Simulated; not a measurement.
Relaxed-ion elastic tensor of YOF in space group R-3m (No. 166; Y on 6c, O on 6c, F on 6c) in GPa (Voigt order), PBEsol (plane waves, PAW); density 5.32 g/cm³, 12.90 Å³ per atom.

```
  239    105    101   25.3    0.0    0.0
  105    239    101  -25.3    0.0    0.0
  101    101    206    0.0    0.0    0.0
 25.3  -25.3    0.0   81.1    0.0    0.0
  0.0    0.0    0.0    0.0   81.1   25.3
  0.0    0.0    0.0    0.0   25.3   67.2
```

Is the crystal mechanically stable?

Yes: the smallest eigenvalue of C is 47.9 GPa.

Work out the Voigt, Reuss and Hill averages.

K_V = 144, K_R = 143, K_H = 144; G_V = 71.1, G_R = 63.5, G_H = 67.3 GPa.

Give Young's modulus, Poisson's ratio, Pugh's ratio and the universal anisotropy index.

E = 9KG/(3K + G) = 175 GPa; ν = 0.30; K/G = 2.13 (ductile by the Pugh limit of 1.75); A_U = 5G_V/G_R + K_V/K_R − 6 = 0.61.

Estimate the sound speeds and the Debye temperature.

v_l = √((K + 4G/3)/ρ) = 6620 m/s, v_t = √(G/ρ) = 3560 m/s, mean 3970 m/s; Θ = (h/k)(3n/4πV)^(1/3) v_m = 504 K.

Solve the Christoffel equation for the three sound speeds along x, y, z.

Eigenvalues of C_ijkl n_j n_l equal ρv². In km/s, slowest first: x 3.00, 4.35, 6.70; y 3.55, 3.81, 6.76; z 3.91, 3.91, 6.23.

How much does each axis shrink under pressure?

Linear compressibilities β_i = Σ_j S_ij (j = 1 to 3): x 2.1, y 2.1, z 2.8 per TPa.

The workflow started from a Materials Project entry (that database holds measured and hypothetical structures alike); the Crystallography Open Database files this formula in space group No. 166, but the cells were not matched. Whether it is the stable phase at ambient conditions was not checked. The cell was relaxed with PBEsol under the symmetry of its start; its stability against distortions is not shown here. The run is not spin-polarised.

Potentials: the later of the program's two PAW sets.
